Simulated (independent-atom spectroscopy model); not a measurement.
## Na₁₄Fe₂O₉: photoelectron survey

Material: Na₁₄Fe₂O₉, density 2.617 g/cm³ (from a DFT-relaxed cell). Simulated without chemical shifts from Dirac-Slater cross sections, dipole angular factors and TPP-2M paths; analyser transmission is flat. The TPP-2M gap parameter is set to 0, which shortens the paths if the solid is an insulator. Listed are full shells bound by more than 14 eV, with kinetic energy above 150 eV and area above 1 % of the strongest (a doublet is listed only if both partners pass the cuts on binding and kinetic energy, and then whole if its stronger partner passes 1 %); Auger lines and the 2s levels of N, O and F are left out, and shallow levels are bands in real solids.

Conditions: photon energy 1253.6 eV, 54.7° between source and analyser.

Peaks as binding energy (eV) (assignment, relative intensity): 30.5 (Na 2p, 9.8), 52.7 (Fe 3p, 10.2), 63.5 (Na 2s, 17.9), 91.3 (Fe 3s, 4.0), 532.0 (O 1s, 56.6), 706.8 (Fe 2p3/2, 36.7), 719.9 (Fe 2p1/2, 18.6), 844.6 (Fe 2s, 11.0), 1070.8 (Na 1s, 100.0).
